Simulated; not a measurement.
Fe (bcc (W type), Im-3m) at seven volumes, r²SCAN+D4 in a plane-wave PAW code, scaled uniformly. One row is withheld.

```csv
V (Å³/atom),P (GPa)
10.646,19.12
10.997,12.54
11.348,?
11.699,0.01
12.050,-5.53
12.401,-9.72
12.752,-12.96
```

### Question
Fit the shown pressures and predict the withheld one.

### Answer
P = (3/2)B₀(x^(7/2) − x^(5/2))[1 + (3/4)(B′ − 4)(x − 1)] with x = (V₀/V)^(2/3). Least squares on the six rows gives V₀ = 11.692 Å³/atom, B₀ = 178 GPa, B′ = 3.33. At V = 11.348, x = 1.0201 and P = 5.59 GPa. The run itself gave 6.16 GPa.

Symmetry was held in the r²SCAN+D4 relaxation. Spin order of the final state: ferromagnetic, chosen from 3 collinear starts compared on coarse meshes (ties went to the first, and starts can fall back to one state), not a proven ground state. Textbook magnetic order: ferromagnetic. Other orbital occupations within this spin state were not tried. The pairwise dispersion correction was not fitted to metals.

Potentials: the earlier of the program's two PAW sets. The files were generated under PBE; for other functionals the program regenerates the frozen cores, and for LDA and PBEsol the local potential too.
